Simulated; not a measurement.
ScCuO2:
```yaml
crystal:
  lattice:
    - [1.60109, 0.92439, 5.64424]
    - [-1.60109, 0.92439, 5.64424]
    - [0.00000, -1.84878, 5.64424]
  atoms:
    - { symbol: Sc, position: [0.50000, 0.50000, 0.50000] }
    - { symbol: Cu, position: [0.00000, 0.00000, 0.00000] }
    - { symbol: O, position: [0.89300, 0.89300, 0.89300] }
    - { symbol: O, position: [0.10700, 0.10700, 0.10700] }
```

x, y and z are the axes in which the lattice vectors are written.

Problem. Give the high-frequency dielectric tensor and the Born effective charge tensors of the independent atoms from DFPT, plane-wave PAW PBEsol.

Solution. 
ε∞:
```
6.39  0.00  0.00
0.00  6.39  0.00
0.00  0.00  5.58
```
Z* of atom 1 (Sc), rows: field, columns: displacement, in e:
```
4.38  0.00  0.00
0.00  4.38  0.00
0.00  0.00  3.36
```
Z* of atom 2 (Cu), rows: field, columns: displacement, in e:
```
0.32  0.00  0.00
0.00  0.32  0.00
0.00  0.00  1.23
```
Z* of atom 3 (O), rows: field, columns: displacement, in e:
```
-2.35   0.00   0.00
 0.00  -2.35   0.00
 0.00   0.00  -2.29
```

Space group R-3m. The workflow started from a Materials Project entry (that database holds measured and hypothetical structures alike); the Crystallography Open Database files this formula in space group No. 166, but the cells were not matched. Its standing as an ambient phase is unchecked. The PBEsol relaxation kept the symmetry of its start; whether a distortion lowers the energy is not shown. The run is not spin-polarised. No Hubbard U is applied.

Potentials: the later of the program's two PAW sets.
